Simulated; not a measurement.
A generated cell, not matched to a known phase here, of Al$_{2}$O$_{5}$: Pmmm (No. 47), oP7; a = 3.423 Å, b = 3.608 Å, c = 6.155 Å, α = β = γ = 90.00°; Al 1d (0.500, 0.000, 0.500); Al 1a (0.000, 0.000, 0.000); O 1h (0.500, 0.500, 0.500); O 2q (0.000, 0.000, 0.314); O 1e (0.000, 0.500, 0.000); O 1b (0.500, 0.000, 0.000). Method: PBEsol (plane waves to 420 eV, PAW, scalar-relativistic). Element references, the lowest calculated here: Al (Fm-3m), O (C2/m, ferromagnetic, forced by one molecule a cell; α-O2 is antiferromagnetic); gases are represented by their molecular solids.

Total energies (eV/atom, σ → 0; comparable only within this code, potentials and settings):

| phase | E (eV/atom) |
|---|---|
| Al2O5 (Pmmm) | -550.031 |
| Al (Fm-3m) | -524.548 |
| O (C2/m) | -558.291 |

### Question
What is the formation energy of this Pmmm form of Al2O5 from the elements?

### Answer
E_f = -550.031 − [2 × (-524.548) + 5 × (-558.291)] / 7 = -1.38 eV/atom (-9.7 eV per formula unit).

A lower structure of this composition may exist.

Static energies, no anion corrections, no zero-point energy. Values are rounded to 0.01 eV/atom. Not shown to be the ambient phase of their composition (a lower form may be missing, and a cell relaxed within its start's symmetry can be a saddle point): Al2O5 (Pmmm). Spin state reached: ferromagnetic (net 0.57 μB/atom); other spin orders were not run from this start.
